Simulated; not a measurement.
HfSiO4 (zircon type, space group I4_1/amd)

```xyz
12
Lattice="-3.3227 3.3227 3.0071 3.3227 -3.3227 3.0071 3.3227 3.3227 -3.0071" Properties=species:S:1:pos:R:3 pbc="T T T"
O      3.3227     2.0987    -1.0890
O      3.3227     1.2241     2.5925
O      3.3227    -1.2241     2.5925
O      0.0000     1.2241     1.9181
O      1.2241     0.0000     4.0961
O      4.5468     0.0000     0.4146
O      2.0987     0.0000     0.4146
O      2.0987     3.3227     1.0890
Si     0.0000     0.0000     3.0071
Si     3.3227     0.0000     1.5035
Hf     0.0000     3.3227     1.5035
Hf     0.0000     0.0000     0.0000
```

The atoms are displaced by Q × the pattern below (from a DFPT mode at Γ, largest move 1; Q in Å), at fixed cell. It is one choice among 2 degenerate patterns.

| atom | x | y | z |
|---|---|---|---|
| O1 | 0.000 | -0.944 | 0.330 |
| O2 | 0.000 | 0.944 | -0.330 |
| O3 | 0.000 | 0.944 | 0.330 |
| O4 | 0.000 | -0.944 | -0.330 |
| O5 | 0.000 | -0.117 | 0.000 |
| O6 | 0.000 | 0.117 | 0.000 |
| O7 | 0.000 | 0.117 | 0.000 |
| O8 | 0.000 | -0.117 | 0.000 |
| Si9 | 0.000 | -0.742 | 0.000 |
| Si10 | 0.000 | 0.742 | 0.000 |
| Hf11 | 0.000 | 0.173 | 0.000 |
| Hf12 | 0.000 | -0.173 | 0.000 |

All values below come from PBE (plane waves to 420 eV, PAW, scalar-relativistic). k mesh 6×6×6 (Γ-centred), Fermi-Dirac smearing 0.05 eV. HfSiO4 is run without spin polarisation. HfSiO4 was relaxed with its symmetry unable to fall. Relaxed HfSiO4 has the space group of a phase filed in the COD or a table of measured cells, and wasn't matched to it further. Spin-orbit coupling is left out, though Hf is heavy.

At one point of the scan the forces (eV/Å) are:

```json
[
 {"atom": "O1", "Fx": "0.000", "Fy": "-0.286", "Fz": "0.157"},
 {"atom": "O2", "Fx": "0.000", "Fy": "0.286", "Fz": "-0.157"},
 {"atom": "O3", "Fx": "0.000", "Fy": "0.423", "Fz": "0.085"},
 {"atom": "O4", "Fx": "0.000", "Fy": "-0.423", "Fz": "-0.085"},
 {"atom": "O5", "Fx": "-0.008", "Fy": "-0.043", "Fz": "-0.016"},
 {"atom": "O6", "Fx": "-0.008", "Fy": "0.043", "Fz": "0.016"},
 {"atom": "O7", "Fx": "0.008", "Fy": "0.043", "Fz": "0.016"},
 {"atom": "O8", "Fx": "0.008", "Fy": "-0.043", "Fz": "-0.016"},
 {"atom": "Si9", "Fx": "0.000", "Fy": "-0.481", "Fz": "0.013"},
 {"atom": "Si10", "Fx": "0.000", "Fy": "0.481", "Fz": "-0.013"},
 {"atom": "Hf11", "Fx": "0.000", "Fy": "0.724", "Fz": "0.011"},
 {"atom": "Hf12", "Fx": "0.000", "Fy": "-0.724", "Fz": "-0.011"}
]
```

Question: Which point is it?
A. Q = -0.150 Å
B. Q = -0.120 Å
C. Q = -0.090 Å
D. Q = -0.060 Å

Answer: D, Q = -0.060 Å

(For displaced atoms, the force is minus the slope of the energy, and its curvature is a force constant, which sets phonon frequencies.)
